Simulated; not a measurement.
Problem. Each is relaxed and computed with an electronic-structure code at the PBE level (PAW). Which is the only metal?
A) Zn3P4W, Pmn2_1 (Pearson symbol oP16)
B) NbP, CsCl type
C) InP, Pm-3n (In on 6c, P on 6d)
D) CoLi7Nb7O24Ti, P1 (Pearson symbol aP40)

Solution. B, NbP, CsCl type. NbP: metal; Zn3P4W: gap 0.32 eV (indirect); CoLi7Nb7O24Ti: gap 0.59 eV; InP: gap 0.50 eV (direct). Spin orders computed, not proven ground states: CoLi7Nb7O24Ti, P1 (Pearson symbol aP40) ferromagnetic. Constructed cells (a structure type filled with these elements, in neither database checked): NbP, CsCl type. Typed or built starts, not in the databases checked: Zn3P4W, Pmn2_1 (Pearson symbol oP16); CoLi7Nb7O24Ti, P1 (Pearson symbol aP40); InP, Pm-3n (In on 6c, P on 6d). Not the usual ambient phase: InP, Pm-3n (In on 6c, P on 6d). All cells were relaxed under the symmetry of their starts (and spin orders); stability against distortions was not tested throughout. Rows with no word on spin ran without spin polarisation. No Hubbard U is applied. Spin–orbit coupling is left out wherever it is not named.

Potentials: the later of the program's two PAW sets.
